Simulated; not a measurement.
According to PBE+D3(BJ) in a plane-wave PAW code, Re in the dhcp (α-La type) structure (P6_3/mmc) relaxes to a = 2.758 Å, c = 8.899 Å. Re on 2a has 12 nearest neighbours from 2.74 Å (cuboctahedral); Re on 2c has 12 nearest neighbours from 2.74 Å (anticuboctahedral).

Electronic character: metallic (no gap).

The first step of the workflow began from a Materials Project structure, measured or hypothetical. Its sites differ from those of the usual phase in this space group: another stacking or structure type. Symmetry was held in the PBE+D3(BJ) relaxation; its stability against distortions is not shown here. The run is not spin-polarised. The pairwise dispersion correction was not fitted to metals. Axis ratios of metals converge slowly with the k-mesh, so a and c are less sure than the volume. Scalar-relativistic: spin–orbit coupling is off unless named, which matters more the heavier the elements.

Potentials: the earlier of the program's two PAW sets.
